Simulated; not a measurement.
Input file for the program:

Input:
```yaml
crystal:
  lattice:
    - [4.1314335094, 0.0, 0.0]
    - [0.0, 4.1314335094, 0.0]
    - [0.0, 0.0, 4.1314335094]
  atoms:
    - { symbol: Al, position: [0.0, 0.0, 0.0] }
    - { symbol: Pd, position: [0.0, 0.5, 0.5] }
    - { symbol: Pd, position: [0.5, 0.0, 0.5] }
    - { symbol: Pd, position: [0.5, 0.5, 0.0] }
    - { symbol: N, position: [0.5, 0.5, 0.5] }
kpoints:
  mp_grid: { grid: [10, 10, 10] }
basis: { xc_grid: 2 }
hamiltonian:
  xc: pbe
  pseudopotentials: { paw: { folder: ./paw }, kind: paw }
scf:
  occupations: { method: gaussian, width: 0.05 }
relax:
  f_tol: 0.01
  max_steps: 60
  cell: { stress_tol: 0.015 }
output: { eigenvalues: true }
```

Output (shortened):

```
Pseudopotential: Al, paw, valence charge 3
Pseudopotential: Pd, paw, valence charge 18
Pseudopotential: N, paw, valence charge 5
Functional definition: PBE
Crystal: 5 atoms, lattice volume = 70.518 Å³
Basis set: ecut = 420 eV, 1357 PW (Γ), exchange–correlation on 60×60×60 points (8 copies of the dense FFT grid, shifted against one another)
Bands: 38, of which v1, the nominal top of the filled ones, is band 31 counted from 1 (30 counted from 0)
Symmetry: 48 space group operations
Space group: Pm-3m (ITA 221), of the structure as read, at distance tolerance 4.1e-5 Å
k-points: 56 of 1000
SCF iter   1: F=—  HF=-21845.067391 eV  |F-HF|=—  |Δ(HF+E_count)|=         —  Δρ=1.67e-1  dr2=2.58e1  ethr=3.10e-3  ⟨swp⟩=5.9  Hψ=7789  notcnv=0
preconditioner: auto → Kerker (q_TF=auto, 2.670 Å⁻¹)
SCF iter   2: F=—  HF=-21841.219793 eV  |F-HF|=—  |Δ(HF+E_count)|=    3.85e0  Δρ=7.41e-2  dr2=5.43e0  ethr=3.10e-3  ⟨swp⟩=2.4  Hψ=4399  notcnv=0  defer=112
SCF iter   3: F=—  HF=-21840.136609 eV  |F-HF|=—  |Δ(HF+E_count)|=    1.08e0  Δρ=1.65e-2  dr2=3.29e-1  ethr=3.10e-3  ⟨swp⟩=2.1  Hψ=3387  notcnv=0  defer=121
SCF iter   4: F=—  HF=-21840.077162 eV  |F-HF|=—  |Δ(HF+E_count)|=   5.94e-2  Δρ=3.80e-3  dr2=1.29e-2  ethr=5.30e-4  ⟨swp⟩=2.0  Hψ=2913  notcnv=0  defer=132
SCF iter   5: F=—  HF=-21840.074948 eV  |F-HF|=—  |Δ(HF+E_count)|=   2.21e-3  Δρ=8.55e-4  dr2=1.17e-3  ethr=2.08e-5  ⟨swp⟩=2.0  Hψ=2722  notcnv=0  defer=132
SCF iter   6: F=—  HF=-21840.074701 eV  |F-HF|=—  |Δ(HF+E_count)|=   2.48e-4  Δρ=2.23e-4  dr2=4.00e-5  ethr=1.89e-6  ⟨swp⟩=2.0  Hψ=2336  notcnv=0  defer=132
SCF iter   7: F=—  HF=-21840.074737 eV  |F-HF|=—  |Δ(HF+E_count)|=   3.63e-5  Δρ=4.60e-5  dr2=1.03e-6  ethr=6.45e-8  ⟨swp⟩=2.1  Hψ=2849  notcnv=0  defer=132
SCF iter   8: F=-21840.074737 eV  HF=-21840.074737 eV  |F-HF|=1.19e-8  |Δ(HF+E_count)|=   1.79e-7  Δρ=7.60e-6  dr2=3.59e-8  ethr=1.61e-10  ⟨swp⟩=9.9  Hψ=9053  notcnv=0
SCF 1 converged in 8 iterations: F = -21840.074737 eV  dr2 = 3.59e-8
relax step   1: F+E_penalty+E_count = -21840.07473698 eV  Δ(F+E_penalty+E_count) = +0.000e0 eV  max|allowed force component| = 0.0 eV/Å  Δτ_max = 0.0000 Å  P = -0.024 GPa  Ω = 70.518 Å³  (8 SCF iters, dr2 threshold 1.00e-7 eV, accepted)
Crystal: 5 atoms, lattice volume = 70.507 Å³
iter 1 solved again at ethr=1.15e-9 eV; its pass at ethr=3.10e-3 eV (dr2=7.12e-7 eV) is discarded
SCF iter   1: F=—  HF=-21840.074709 eV  |F-HF|=—  |Δ(HF+E_count)|=         —  Δρ=2.80e-5  dr2=8.54e-7  ethr=1.15e-9  ⟨swp⟩=2.8  Hψ=8924  notcnv=0
preconditioner: auto → Kerker (q_TF=auto, 2.670 Å⁻¹)
SCF iter   2: F=—  HF=-21840.074747 eV  |F-HF|=—  |Δ(HF+E_count)|=   3.81e-5  Δρ=1.70e-5  dr2=2.95e-7  ethr=1.15e-9  ⟨swp⟩=2.0  Hψ=3692  notcnv=0
SCF iter   3: F=—  HF=-21840.074747 eV  |F-HF|=—  |Δ(HF+E_count)|=   6.50e-8  Δρ=3.90e-6  dr2=1.22e-8  ethr=4.76e-10  ⟨swp⟩=2.0  Hψ=3102  notcnv=0
SCF iter   4: F=—  HF=-21840.074747 eV  |F-HF|=—  |Δ(HF+E_count)|=   1.98e-9  Δρ=1.75e-6  dr2=3.09e-9  ethr=1.96e-11  ⟨swp⟩=1.1  Hψ=2133  notcnv=0
iter 5 did not close the SCF: its close was put off for the readings that it lacked (scf_convergence_deferred on its scf_iter line)
SCF iter   5: F=-21840.074747 eV  HF=-21840.074747 eV  |F-HF|=1.06e-10  |Δ(HF+E_count)|=  8.48e-10  Δρ=3.62e-7  dr2=1.45e-10  ethr=4.98e-12  ⟨swp⟩=1.9  Hψ=2513  notcnv=0
SCF iter   6: F=-21840.074747 eV  HF=-21840.074747 eV  |F-HF|=7.28e-12  |Δ(HF+E_count)|=  3.27e-11  Δρ=1.28e-7  dr2=1.29e-11  ethr=1.00e-12  ⟨swp⟩=2.0  Hψ=5757  notcnv=0
SCF 2 converged in 6 iterations: F = -21840.074747 eV  dr2 = 1.29e-11
relax step   2: F+E_penalty+E_count = -21840.07474690 eV  Δ(F+E_penalty+E_count) = -9.923e-6 eV  max|allowed force component| = 0.0 eV/Å  Δτ_max = 0.0000 Å  P = +0.004 GPa  Ω = 70.507 Å³  energy of the carried Pulay correction = +9.200e-6 eV  (6 SCF iters, …
Crystal: 5 atoms, lattice volume = 70.507 Å³
iter 1 solved again at ethr=1.90e-8 eV; its pass at ethr=3.10e-3 eV (dr2=1.18e-5 eV) is discarded
SCF iter   1: F=—  HF=-21840.074671 eV  |F-HF|=—  |Δ(HF+E_count)|=         —  Δρ=7.06e-6  dr2=1.70e-8  ethr=1.90e-8  ⟨swp⟩=2.8  Hψ=13138  notcnv=0
preconditioner: auto → Kerker (q_TF=auto, 2.670 Å⁻¹)
SCF iter   2: F=—  HF=-21840.074709 eV  |F-HF|=—  |Δ(HF+E_count)|=   3.88e-5  Δρ=2.46e-6  dr2=2.26e-9  ethr=2.73e-11  ⟨swp⟩=2.5  Hψ=3948  notcnv=0
SCF iter   3: F=—  HF=-21840.074709 eV  |F-HF|=—  |Δ(HF+E_count)|=  1.49e-10  Δρ=1.68e-6  dr2=1.07e-9  ethr=3.64e-12  ⟨swp⟩=1.0  Hψ=2128  notcnv=0
SCF iter   4: F=—  HF=-21840.074709 eV  |F-HF|=—  |Δ(HF+E_count)|=  9.82e-11  Δρ=1.39e-7  dr2=9.21e-12  ethr=1.73e-12  ⟨swp⟩=2.0  Hψ=2878  notcnv=0
SCF iter   5: F=—  HF=-21840.074709 eV  |F-HF|=—  |Δ(HF+E_count)|=  7.28e-12  Δρ=1.22e-7  dr2=9.43e-12  ethr=1.00e-12  ⟨swp⟩=1.0  Hψ=2128  notcnv=0
iter 6 did not close the SCF: its close was put off for the readings that it lacked (scf_convergence_deferred on its scf_iter line)
SCF iter   6: F=-21840.074709 eV  HF=-21840.074709 eV  |F-HF|=0.00e0  |Δ(HF+E_count)|=    0.00e0  Δρ=8.91e-8  dr2=3.86e-12  ethr=1.00e-12  ⟨swp⟩=1.0  Hψ=2128  notcnv=0
iter 7 did not close the SCF: its close was put off for the readings that it lacked (scf_convergence_deferred on its scf_iter line)
SCF iter   7: F=-21840.074709 eV  HF=-21840.074709 eV  |F-HF|=3.64e-12  |Δ(HF+E_count)|=  7.28e-12  Δρ=4.83e-8  dr2=9.22e-13  ethr=1.00e-12  ⟨swp⟩=1.0  Hψ=2128  notcnv=0
iter 8 did not close the SCF: its close was put off for the readings that it lacked (scf_convergence_deferred on its scf_iter line)
SCF iter   8: F=-21840.074709 eV  HF=-21840.074709 eV  |F-HF|=0.00e0  |Δ(HF+E_count)|=  7.28e-12  Δρ=6.75e-9  dr2=2.59e-14  ethr=1.00e-12  ⟨swp⟩=1.0  Hψ=2128  notcnv=0
iter 9 did not close the SCF: its close was put off for the readings that it lacked (scf_convergence_deferred on its scf_iter line)
SCF iter   9: F=-21840.074709 eV  HF=-21840.074709 eV  |F-HF|=3.64e-12  |Δ(HF+E_count)|=    0.00e0  Δρ=2.76e-9  dr2=3.38e-15  ethr=1.00e-12  ⟨swp⟩=1.0  Hψ=2128  notcnv=0
SCF iter  10: F=-21840.074709 eV  HF=-21840.074709 eV  |F-HF|=3.64e-12  |Δ(HF+E_count)|=  3.64e-12  Δρ=2.12e-10  dr2=3.24e-17  ethr=1.00e-12  ⟨swp⟩=1.2  Hψ=4520  notcnv=0
SCF 3 converged in 10 iterations: F = -21840.074709 eV  dr2 = 3.24e-17
relax step   3: F+E_penalty+E_count = -21840.07470936 eV  Δ(F+E_penalty+E_count) = +3.755e-5 eV  max|allowed force component| = 0.0 eV/Å  Δτ_max = 0.0000 Å  P = +0.004 GPa  Ω = 70.507 Å³  stress off target by 4.12e-3 GPa  SCF on the basis re-selected at this …
basis re-selected at this cell: Δ(F+E_penalty+E_count) = +3.755e-5 eV, ΔP = +0.000 GPa vs the last step
the relaxation is at rest under the 48 symmetry operations that the run kept from its start: a minimum is not shown …
SCF converged after 10 iterations
Stability not checked: this state was not tested for a lower state beside it, because too few of the mixer's solves of this state at the end of the SCF gave a …
Free energy (F): -21840.074709 eV
Harris-Foulkes:  -21840.074709 eV  (|F-HF|=3.64e-12)
Internal energy: -21840.072459 eV  (E = F + TS)
E sigma→0 (E₀):  -21840.073584 eV
Entropy (-TS):   -0.002251 eV (-0.450 meV/atom)
Fermi energy:    15.815127 eV
--- Per-component energies (eV) ---
  E_band       = -611.352826
  E_kinetic    = 1493.545169
  E_local      = -7752.195953  (includes V_loc(G=0)·N_el)
  E_nonlocal   = 1158.852453
  E_hartree    = 3209.716689
  E_xc         = -510.764095
  E_vxc        = -627.732545  (∫ρ·V_xc dr)
  E_paw        = -12030.038535  (= ΣΔE_a)
  E_vpaw       = -1303.256896  (= ΣTr[D̂ρ^β])
  E_aug_tail   = 0.001568  (compensation charges beyond the density's cutoff)
  E_ewald      = -7409.189755
  E_smearing   = -0.002251  (= −TS)
  E_closure    = 0.000000  (closes the sum)
  Σ components = -21840.074709   (vs F -21840.074709, Δ=0.00e0)
  [band-id]    e_kinetic+e_local+e_nonlocal+2·e_hartree+e_vxc+e_vpaw+e_augmentation_tail = -611.352826   (vs E_band -611.352826, Δ=-3.41e-8)
--- Forces (eV/Å), atoms counted from 1 ---
  atom   1  Al     0.00000000     0.00000000     0.00000000
  atom   2  Pd     0.00000000     0.00000000     0.00000000
  atom   3  Pd     0.00000000     0.00000000     0.00000000
  atom   4  Pd     0.00000000     0.00000000     0.00000000
  atom   5  N      0.00000000     0.00000000     0.00000000
  max |Σ_I F_I| component: 0.0 eV/Å
--- Stress (GPa, compression-positive) ---
        0.004125       0.000000       0.000000
        0.000000       0.004125       0.000000
        0.000000       0.000000       0.004125
  P = ⅓ Tr σ = 0.0041 GPa (0.041 kbar)
--- Band table (eV; the first three rows and the last of 56) ---
  k-point 0: bands = ["-69.1415", "-69.1163", "-69.1163", "-35.1636", "-35.1636", "-35.1636", "-34.7353", "-34.7353", "-34.7353", "-34.7279", "-34.7279", "-34.7279", "-1.1680", "7.5360", "10.7222", "10.7222", "10.7222", "11.1499", "11.1499", "11.2506", …
  k-point 1: bands = ["-69.1410", "-69.1168", "-69.1163", "-35.1630", "-35.1630", "-35.1626", "-34.7368", "-34.7355", "-34.7355", "-34.7284", "-34.7284", "-34.7280", "-1.1228", "7.6119", "10.6193", "10.6193", "10.7444", "10.7643", "11.1487", "11.2197", …
  k-point 2: bands = ["-69.1394", "-69.1184", "-69.1163", "-35.1612", "-35.1612", "-35.1597", "-34.7407", "-34.7360", "-34.7360", "-34.7296", "-34.7296", "-34.7284", "-1.0003", "7.8228", "9.9090", "10.4257", "10.4257", "10.8052", "11.0586", "11.3941", …
  k-point 55: bands = ["-69.1246", "-69.1246", "-69.1246", "-35.2988", "-35.0776", "-35.0776", "-34.8022", "-34.8022", "-34.8022", "-34.6770", "-34.6770", "-34.6770", "0.5160", "7.4234", "7.4234", "7.4234", "9.0573", "12.0243", "12.0243", "12.0243", …
--- Relaxed structure (2 steps of the walk, 2 accepted, 1 SCFs on fresh bases) ---
  F+E_penalty+E_count = -21840.07470936 eV   max|allowed force component| = 0.0 eV/Å   (the final SCF, on the basis selected at the relaxed cell)
  cell:  # Å, volume = 70.5068 Å³
    - [4.131208282118702, 0.0, 0.0]
    - [0.0, 4.131208282118702, 0.0]
    - [0.0, 0.0, 4.131208282118702]
  atoms:
    - { symbol: Al, position: [0.0, 0.0, 0.0] }
    - { symbol: Pd, position: [0.0, 0.49999999999999994, 0.49999999999999994] }
    - { symbol: Pd, position: [0.49999999999999994, 0.0, 0.49999999999999994] }
    - { symbol: Pd, position: [0.49999999999999994, 0.49999999999999994, -9.484152398495292e-40] }
    - { symbol: N, position: [0.49999999999999994, 0.49999999999999994, 0.49999999999999994] }
```

Cost: very roughly 24 core-seconds on shared cores.

The start of the workflow was typed in or built on a structure type; neither database checked (COD, Materials Project) lists it. Its standing as an ambient phase is unchecked. The PBE relaxation kept the symmetry of its start; whether a distortion lowers the energy is not shown. No spin polarisation was allowed. Spin–orbit coupling is left out wherever it is not named.

Potentials: the earlier of the program's two PAW sets.

The program is a plane-wave DFT code.
